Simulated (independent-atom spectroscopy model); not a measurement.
Calculated with the Sherman equation for a thick sample under monochromatic light: primary fluorescence only, ideal detector. Only a fixed set of main lines is modelled (Kα, Kβ; from Sc Lℓ, Lη, Lα, Lβ1-4,6,15, Lγ1-3; from Gd Mα and Mβ, which are rough), and Siegbahn partners within 80 eV are merged at their weighted mean. Lines under 1 keV or 0.3 % are left out. Conditions: 12 keV photons, incidence 45°, take-off 45° from the surface.

Question: Which composition gives this spectrum?

| energy (keV) | relative intensity |
| --- | --- |
| 1.348 | 2.4 |
| 1.388 | 0.45 |
| 1.979 | 1.2 |
| 2.052 | 0.35 |
| 5.943 | 3.6 |
| 6.716 | 100.0 |
| 6.790 | 1.6 |
| 7.471 | 10.3 |
| 7.526 | 69.7 |
| 7.635 | 1.2 |
| 7.653 | 14.6 |
| 7.910 | 20.8 |
| 8.041 | 4.4 |
| 8.757 | 10.4 |
| 9.072 | 4.6 |
| 9.167 | 65.6 |
| 10.525 | 0.88 |
| 10.919 | 14.3 |

A. Ho₅Ir₃
B. HoIr₂
C. HoIr
D. Ho₃Ir

Answer: D. Assignments: 1.348 Ho Mα1,2, 1.388 Ho Mβ, 1.979 Ir Mα1,2, 2.052 Ir Mβ, 5.943 Ho Lℓ, 6.716 Ho Lα1,2, 6.790 Ho Lη, 7.471 Ho Lβ4, 7.526 Ho Lβ1, 7.635 Ho Lβ6, 7.653 Ho Lβ3, 7.910 Ho Lβ2,15, 8.041 Ir Lℓ, 8.757 Ho Lγ1, 9.072 Ho Lγ2,3, 9.167 Ir Lα1,2, 10.525 Ir Lβ6, 10.919 Ir Lβ2,15. In a thick sample the intensity ratios also depend on absorption in the matrix, so the composition follows only by matching a full calculation.
